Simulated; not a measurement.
MgO (rock salt, Fm-3m) at seven volumes, DFT-PBE with PAW potentials, scaled uniformly. One row is withheld.

```
V (Å³/atom)  P (GPa)  gap on the k-mesh (eV)
-----------  -------  ----------------------
8.757          17.04                    5.40
9.045          10.45                    5.06
9.334           4.81                    4.75
9.623          -0.02                    4.46
9.911          -4.16                    4.19
10.200             ?                       ?
10.489        -10.77                    3.70
```

Fit the shown pressures and predict the withheld one.

P = (3/2)B₀(x^(7/2) − x^(5/2))[1 + (3/4)(B′ − 4)(x − 1)] with x = (V₀/V)^(2/3). Least squares on the six rows gives V₀ = 9.621 Å³/atom, B₀ = 149 GPa, B′ = 4.13. At V = 10.200, x = 0.9618 and P = -7.72 GPa. The run itself gave -7.72 GPa.

Do the same for the gap.

A parabola in y = ln(V/V₀) gives E_g = 4.46 + (-9.4)y + (6)y² eV; at y = 0.0584 that is 3.94 eV. The run gave 3.94 eV.

The PBE relaxation kept the symmetry of its start.

Potentials: the later of the program's two PAW sets.
